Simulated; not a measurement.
BaZrS$_{3}$ in space group Pnma (No. 62; Ba on 4c, Zr on 4b, S on 4c, S on 8d) at seven volumes, DFT-PBE with PAW potentials, shape and atoms relaxed at each. One row is withheld.

```
V (Å³/atom)  P (GPa)
-----------  -------
22.984          7.99
23.742          4.95
24.500          2.29
25.258          0.00
26.015         -1.96
26.773             ?
27.531         -5.05
```

Question: Fit the shown pressures and predict the withheld one.

Answer: Third-order Birch–Murnaghan: P = (3/2)B₀(x^(7/2) − x^(5/2))[1 + (3/4)(B′ − 4)(x − 1)] with x = (V₀/V)^(2/3). Least squares on the six rows gives V₀ = 25.262 Å³/atom, B₀ = 70.00 GPa, B′ = 4.04. At V = 26.773, x = 0.9620 and P = -3.62 GPa. The run itself gave -3.63 GPa.

The PBE relaxation kept the symmetry of its start. The run is not spin-polarised. Scalar-relativistic: spin–orbit coupling is off unless named, which matters more the heavier the elements.

Potentials: the later of the program's two PAW sets.
